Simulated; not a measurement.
Input:

Starting cell, Ta2N (anti-CdI2 type):

```
Ta2N
1.0
    3.07453     0.00000     0.00000
   -1.53726     2.66262     0.00000
    0.00000     0.00000     4.85200
N Ta
1 2
Direct
  0.00000   0.00000   0.00000
  0.33333   0.66667   0.25619
  0.66667   0.33333   0.74381
```

In each cell atom 1 (N, nearest neighbour Ta at 2.167 Å; its periodic images, 3.1 Å or more away, move with it) moves by s·(0.707, 0.707, 0.000) (along Cartesian [110]), the rest being held.

Computed with PBE-D3(BJ) (plane waves to 420 eV, PAW, scalar-relativistic). k mesh 14×14×8 (Γ-centred), Fermi-Dirac smearing 0.05 eV. Energies are smeared free energies. Left out: 4 of 11 points, with atoms too close for the PAW data. With partly filled bands, energies and forces of such displacements shift with the k mesh and the smearing. Spin-orbit coupling is left out, though Ta is heavy. Ta2N is run without spin polarisation. Ta2N was placed on the CdI2 prototype; in this space group it isn't among the measured cells at hand, so whether it has been observed is unchecked. Ta2N was relaxed with its symmetry unable to fall. The PAW data are the program's earlier set. ΔE is measured from the undisplaced structure.

The scan covers s from -0.390 to 0.390 Å in 7 points.

Q: Is this a single well or a double well?

A: A single well with its minimum at or next to zero displacement.

Q: Is the energy the same for equal positive and negative displacements?

A: Even: the same for both signs. With its periodic images moving along, the atom's site symmetry in this cell is -3m..

Q: What is the force constant k = d²E/ds² of this move at s = 0?

A: 13.9 eV/Å².

(A displaced cell: forces are minus the slopes of the energy, force constants its curvatures, and phonons follow from these.)
